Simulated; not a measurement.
Computed with an electronic-structure code (plane waves, PAW, 420 eV cutoff): PBE+U (U_eff = 4 eV on X's open shell), scalar-relativistic, collinear spin, Γ-centred 8×8×8 mesh, 0.05 eV Gaussian smearing; PAW files: the program's generated set soft_2.

A compound XNi has these computed properties.

```
Space group                                  : Cmcm (No. 63)
Conventional cell                            : a = 3.821 Å, b = 10.501 Å, c = 4.230 Å, α = 90.00°, β = 90.00°, γ = 90.00°
Volume                                       : 21.22 Å³/atom
Band gap                                     : zero (metallic)
Density of states at the Fermi level         : 0.76 states/(eV·atom)
Magnetic state                               : ferromagnetic
Site spin moments                            : X 6.89; Ni -0.10 μB
Spin moment of the cell                      : 14.55 μB
Bader charges                                : X 0.98; Ni -0.98 e
f electrons (orthogonalised atomic orbitals) : X 7.06
```

Sites: X on 4c, Ni on 4c.

Task: Which element is X?
A. Th
B. Cm
C. Ac
D. Pa

Result: B. X is Cm, so the compound is CmNi.

The start was a prototype's sites filled with these elements, not a measured cell.

For elements this heavy, spin–orbit coupling would shift levels and gaps; it isn't included here. The run wasn't fully tested for a lower electronic state. Site moments are of spin, integrated over atomic spheres.

The run behind this (4 atoms in its input, 2 SCF iterations) took 2.5 min on 2 threads (processor not recorded). The program was a development build.
